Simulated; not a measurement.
Starting structure, Cu put at a bridge Rh-Be site (Be3Rh, I4/mmm (No. 139), (0 0 1) face):

```yaml
crystal:
  lattice:
    - [3.24357, 0.00000, 0.00000]
    - [0.00000, 3.24357, 0.00000]
    - [0.00000, 0.00000, 28.09242]
  atoms:
    - { symbol: Be, position: [0.50000, 0.00000, 0.30257] }
    - { symbol: Be, position: [0.00000, 0.50000, 0.30257] }
    - { symbol: Be, position: [0.00000, 0.00000, 0.36730] }
    - { symbol: Rh, position: [0.50000, 0.50000, 0.36730] }
    - { symbol: Be, position: [0.00000, 0.50000, 0.43204] }
    - { symbol: Be, position: [0.50000, 0.00000, 0.43204] }
    - { symbol: Be, position: [0.50000, 0.50000, 0.49310] }
    - { symbol: Rh, position: [0.00000, 0.00000, 0.49743] }
    - { symbol: Be, position: [0.50000, 0.00000, 0.56067] }
    - { symbol: Be, position: [0.00000, 0.50000, 0.56067] }
    - { symbol: Be, position: [0.00000, 0.00000, 0.61668] }
    - { symbol: Rh, position: [0.50000, 0.50000, 0.62216] }
    - { symbol: Cu, position: [0.25000, 0.75000, 0.71115] }
```

All numbers below come from DFT PBE, scalar-relativistic, plane waves, PAW. Settings: cutoff 420 eV, Γ-centred mesh 9×9×1 on the computed 13-atom cell, Gaussian smearing of 0.10 eV; no spin polarisation. The cell repeats along c with a dipole correction in the vacuum.

Atoms 1, 2, 3, 4, 5, 6 (counted from 1) are held. The cell is fixed. Force threshold 0.03 eV/Å.

Question: Where does it end?

Answer: The energy falls by 0.830 eV in 12 steps, to:

```xyz
13
Lattice="3.2436 0.0000 0.0000 0.0000 3.2436 0.0000 0.0000 0.0000 28.0924" Properties=species:S:1:pos:R:3 pbc="T T T"
Be    1.6218    0.0000    8.5000
Be    0.0000    1.6218    8.5000
Be    0.0000    0.0000   10.3185
Rh    1.6218    1.6218   10.3185
Be    0.0000    1.6218   12.1370
Be    1.6218    0.0000   12.1370
Be    1.6217    1.6219   13.8757
Rh   -0.0001    0.0001   13.9680
Be    1.6217    0.0001   15.7377
Be   -0.0001    1.6219   15.7377
Be   -0.0001    0.0001   17.1203
Rh    1.6217    1.6219   17.5829
Cu   -0.0004    3.2440   19.2385
```

The end is the local minimum or symmetric point that this start leads to.

Wall time of the runs: PBE cell relaxation (4 atoms), 85 s; PBE relaxation (2 runs, 12 to 13 atoms), 2.9 to 18 min each. They ran on one thread (processor not recorded). Launch command: `dft run input.yaml --threads 1 --pin off --max-ram 3072MiB --backend cpu --events-out ev --progress --plain --runs-dir out`. This isn't a like-for-like benchmark. The program was a development build.
